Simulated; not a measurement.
Geometry optimisation: input, command and trajectory.

```yaml
crystal:
  lattice:
    - [0.0, 3.697852416, 3.697852416]
    - [3.697852416, 0.0, 3.697852416]
    - [3.697852416, 3.697852416, 0.0]
  atoms:
    - { symbol: Nb, position: [0.0, 0.0, 0.0] }
    - { symbol: In, position: [0.5, 0.5, 0.5] }
    - { symbol: In, position: [0.25, 0.25, 0.25] }
    - { symbol: In, position: [0.75, 0.75, 0.75] }
basis:
  ecutwfc: 420
kpoints:
  mp_grid: { grid: [4, 4, 4] }
hamiltonian:
  xc: pbe
scf:
  occupations: { method: gaussian, width: 0.1 }
  lower_state_search: "off"
output:
  forces: true
  stress: true
  eigenvalues: true
relax:
  adjacent_minimum: "off"
  f_tol: 0.04
  max_steps: 70
  cell: { stress_tol: 0.4 }
```

```bash
dft run input.yaml --threads 1 --pin off --max-ram 2560MiB --backend cpu --events-out ev --progress --plain --runs-dir out
```

Level of theory: DFT PBE, scalar-relativistic, plane waves, PAW.

Of 4 frames 4 are shown, positions in Å and forces in eV/Å; the SCF threshold varies from step to step. Steps run on the plane waves of an earlier cell, with a Pulay correction in the pressure. The basis is chosen afresh for the last frame, the zero of the energies, and at times for earlier ones too; energy and pressure step there, also at an unchanged geometry.

```xyz
4
Lattice="0.0000 3.6979 3.6979 3.6979 0.0000 3.6979 3.6979 3.6979 0.0000" Properties=species:S:1:pos:R:3:forces:R:3 pbc="T T T" step=1 free_energy_over_end_meV_per_atom=49.12 pressure_GPa=-5.51
Nb    0.0000    0.0000    0.0000    0.0000    0.0000    0.0000
In    3.6979    3.6979    3.6979    0.0000    0.0000    0.0000
In    1.8489    1.8489    1.8489    0.0000    0.0000    0.0000
In    5.5468    5.5468    5.5468    0.0000    0.0000    0.0000
4
Lattice="0.0000 3.5302 3.5302 3.5302 0.0000 3.5302 3.5302 3.5302 0.0000" Properties=species:S:1:pos:R:3:forces:R:3 pbc="T T T" step=2 free_energy_over_end_meV_per_atom=3.36 pressure_GPa=2.08
Nb    0.0000    0.0000    0.0000    0.0000    0.0000    0.0000
In    3.5302    3.5302    3.5302    0.0000    0.0000    0.0000
In    1.7651    1.7651    1.7651    0.0000    0.0000    0.0000
In    5.2953    5.2953    5.2953    0.0000    0.0000    0.0000
4
Lattice="0.0000 3.5730 3.5730 3.5730 0.0000 3.5730 3.5730 3.5730 0.0000" Properties=species:S:1:pos:R:3:forces:R:3 pbc="T T T" step=3 free_energy_over_end_meV_per_atom=-0.61 pressure_GPa=-0.34
Nb    0.0000    0.0000    0.0000    0.0000    0.0000    0.0000
In    3.5730    3.5730    3.5730    0.0000    0.0000    0.0000
In    1.7865    1.7865    1.7865    0.0000    0.0000    0.0000
In    5.3596    5.3596    5.3596    0.0000    0.0000    0.0000
4
Lattice="0.0000 3.5730 3.5730 3.5730 0.0000 3.5730 3.5730 3.5730 0.0000" Properties=species:S:1:pos:R:3:forces:R:3 pbc="T T T" step=4 free_energy_over_end_meV_per_atom=0.00 pressure_GPa=-0.35
Nb    0.0000    0.0000    0.0000    0.0000    0.0000    0.0000
In    3.5730    3.5730    3.5730    0.0000    0.0000    0.0000
In    1.7865    1.7865    1.7865    0.0000    0.0000    0.0000
In    5.3596    5.3596    5.3596    0.0000    0.0000    0.0000
```

The start puts this composition into another compound's structure type, which needn't suit it. At the end the space group is Fm-3m (tolerance 0.05 Å).

Time: 7 s on 1 thread of Intel(R) Xeon(R) Platinum 8375C CPU @ 2.90GHz (Ice Lake), on a shared host, peak memory 0.41 GiB.

The k mesh is coarse.